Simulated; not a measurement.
Why doesn't this MnO2 calculation finish?

System: MnO2, the coordinates of a database entry, unrelaxed (space group Pnma); the cell holds 12 atoms. Forces or pressure are large there, so the entry is far from the computed equilibrium and may be faulty or of a sample under other conditions. Source: COD entry 9016028; the sample's temperature and pressure aren't taken into account, and it need not be the stable phase.

The calculation used an electronic-structure code, DFT, PBE, PAW, plane waves, scalar-relativistic.

```yaml
crystal:
  lattice:
    - [9.32, 0.0, 0.0]
    - [0.0, 2.85, 0.0]
    - [0.0, 0.0, 4.46]
  atoms:
    - { symbol: Mn, position: [0.64, 0.25, 0.48], spin: 4.5 }
    - { symbol: Mn, position: [0.36, 0.75, 0.52], spin: 4.5 }
    - { symbol: Mn, position: [0.14, 0.25, 0.02], spin: 4.5 }
    - { symbol: Mn, position: [0.86, 0.75, 0.98], spin: 4.5 }
    - { symbol: O, position: [0.535, 0.75, 0.29] }
    - { symbol: O, position: [0.465, 0.25, 0.71] }
    - { symbol: O, position: [0.035, 0.75, 0.21] }
    - { symbol: O, position: [0.965, 0.25, 0.79] }
    - { symbol: O, position: [0.785, 0.25, 0.19] }
    - { symbol: O, position: [0.215, 0.75, 0.81] }
    - { symbol: O, position: [0.285, 0.25, 0.31] }
    - { symbol: O, position: [0.715, 0.75, 0.69] }
magnetization:
  spin_polarized: true
hamiltonian:
  xc: pbe
  pseudopotentials: { kind: paw }
basis:
  ecutwfc: 420
kpoints:
  mp_grid: { grid: [2, 7, 4] }
scf:
  occupations: { method: fermi_dirac, width: 0.05 }
  lower_state_search: "off"
  algorithm: density_mixing
  max_iter: 70
  mixing: { algorithm: broyden, ndim: 2, beta: 1.0, preconditioner: none }
output:
  forces: true
  stress: true
```

The starting density is a sum of atomic densities.

A semilocal functional without U tends to delocalise d and f electrons, and can give a metal where the real compound is an insulator. Gaps of semilocal functionals run low against measured ones. Only one magnetic start was run, with no search, so the state need not be the lowest.

Launched as:
```sh
dft run input.yaml --threads 2 --pin off --max-ram 5120MiB --backend cpu --events-out ev --progress --plain --runs-dir out
```

Time: 2.4 min on 2 threads of Arm Neoverse V2 (shared host), peak memory 0.56 GiB.

| iteration | Harris–Foulkes energy + 20140 (eV) | largest residual (eV) | M (μB) | absolute moment (μB) |
| --- | --- | --- | --- | --- |
| 1 | 0.7076 | 8.52e+01 | 11.18 | 12.65 |
| 2 | -273.0367 | 1.21e+03 | 3.17 | 3.34 |
| 3 | -0.8329 | 4.14e+01 | 12.00 | 13.02 |
| 4 | -242.6277 | 1.74e+03 | 0.75 | 1.58 |
| 5 | 12.6240 | 2.97e+01 | 11.65 | 11.73 |
| 6 | 4.4879 | 5.23e+00 | 11.96 | 12.09 |
| 7 | 3.1170 | 1.69e+01 | 12.00 | 12.66 |
| 14 | 5.8613 | 1.71e+00 | 12.00 | 12.18 |
| 20 | -8.8779 | 2.23e+02 | 9.18 | 9.20 |
| 26 | 7.9238 | 3.68e+01 | 12.00 | 12.15 |
| 32 | -143.6566 | 1.30e+03 | 3.99 | 4.22 |
| 39 | 3.3435 | 2.43e+01 | 11.87 | 11.94 |
| 45 | 0.9027 | 5.06e+01 | 9.35 | 9.76 |
| 51 | 36.5700 | 7.19e+01 | 11.76 | 11.94 |
| 57 | -178.3583 | 1.38e+03 | 0.96 | 1.37 |
| 64 | 2.6085 | 6.84e+01 | -1.68 | 1.69 |
| 66 | 8.1417 | 1.27e+00 | -3.21 | 3.21 |
| 67 | 7.5326 | 1.02e+00 | -4.78 | 4.80 |
| 68 | 3.0154 | 5.55e+01 | -6.30 | 6.34 |
| 69 | 7.2260 | 1.45e+00 | -6.56 | 6.60 |
| 70 | 7.3376 | 5.61e-01 | -9.50 | 9.55 |

The run ends with: did not converge after 70 iterations: onsite_residual = 1.92e0 (threshold 1.00e-7), under the density mixer `broyden` [...]

**Question.** Diagnose the failure and say what to change.

**Answer.** The residual swings between 6e-01 and 2e+03 eV, and the moment between -9.5 and 12.0 μB, without settling. The setting at fault is “Broyden, β 1.0, history 2, no preconditioner”: with the default settings (MSR1 mixing, preconditioner Resta) the same cell converges in 12 iterations, ferromagnetic, site moments Mn1 2.41, Mn2 2.41, Mn3 2.41, Mn4 2.41 μB, total 12.00 μB per cell, a gap of 0.40 eV on the k-mesh. Changes that cure it: β lowered to 0.25 (19 iterations); Kerker preconditioner added (70 iterations); a switch to direct minimisation allowed after 20 iterations, with a limit of 70 (29 iterations); mixing history raised to 8 (19 iterations).
